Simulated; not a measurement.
According to plane-wave PAW PBEsol, Sr2ZrTiO6 in the tetragonal phase (P4/mmm; Pearson symbol tP10) relaxes to a = 4.031 Å, c = 7.995 Å. Sr has 12 nearest neighbours from 2.76 Å (cuboctahedral); Ti has 6 nearest neighbours from 1.91 Å (octahedral). Its formation energy from the elements is -3221 meV/atom, with no fitted shifts.

It is gapped at this level: 1.84 eV (indirect). The valence maximum lies at M and the conduction minimum at Γ. HSE06 on the same cell gives 3.35 eV. Gap from PBEsol with spin–orbit coupling: 1.84 eV. The electron mass is 0.44 along x (mₑ). The hole mass is 0.92, 0.92, 25 mₑ (principal values). The magnetic state found is non-magnetic (starting moments vanished).

An equation-of-state fit gives a bulk modulus of 171 GPa. The relaxed-ion elastic constants in GPa are C11 = 342, C12 = 85.7, C13 = 85.0, C33 = 347, C44 = 87.8, C66 = 88.9. The elastic constants imply a Debye temperature near 622 K. Perturbation theory gives ε∞ = 5.35 (xx = yy), 5.32 (zz). Born charges are Sr +2.55, O -3.06 to -3.01, Ti +6.73, Zr +6.40 e. Without the LO–TO term the highest mode at Γ lies at 774 cm⁻¹.

The start of the workflow was typed in or built on a structure type; neither database checked (COD, Materials Project) lists it. Whether it is the stable phase at ambient conditions was not checked. The PBEsol relaxation kept the symmetry of its start. At this level the phase is dynamically unstable (imaginary phonons). The workflow began spin-polarised and lost its moments. The references are the lowest solids computed at this level, not always the standard phases (solids in place of the gases). Scalar-relativistic: spin–orbit coupling is off unless named, which matters more the heavier the elements.

Potentials: the earlier of the program's two PAW sets. The files were generated under PBE; for other functionals the program regenerates the frozen cores, and for LDA and PBEsol the local potential too.
